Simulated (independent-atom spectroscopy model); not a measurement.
Model calculation of the angle-resolved photoelectron peak ratio of a uniform film on a substrate, with effective attenuation lengths from TPP-2M inelastic mean free paths (nominal band gaps) corrected for elastic scattering by the single-scattering albedo, Dirac-Hartree-Slater cross sections, magic-angle geometry in the dipole approximation. Angles are from the surface normal. Film ZrN (6.33 g/cm³) on Si (2.33 g/cm³), photon energy 9251.7 eV, peaks Zr 2s (film) and Si 1s (substrate).

Attenuation lengths: 8.10 nm for the film peak in the film, 8.84 nm for the substrate peak in the film and 12.1 nm in the substrate.

Q: The model is R = R∞·[1 − exp(−d/(L_f cos θ))]/exp(−d/(L_s cos θ)), with L_f and L_s the lengths of the film and substrate peaks in the film, and R∞ = 1.211 the ratio of the two bulk signals. How thick is the film?

```
emission angle (°)  film/substrate ratio
                 0                 0.208
                10                 0.211
                20                 0.222
                30                 0.243
                40                 0.277
                45                 0.303
                50                 0.336
                55                 0.382
```

A: d = 1.3 nm. At normal emission 1 − exp(−d/L_f) = 0.148 and exp(−d/L_s) = 0.863, which gives R ≈ 0.208.
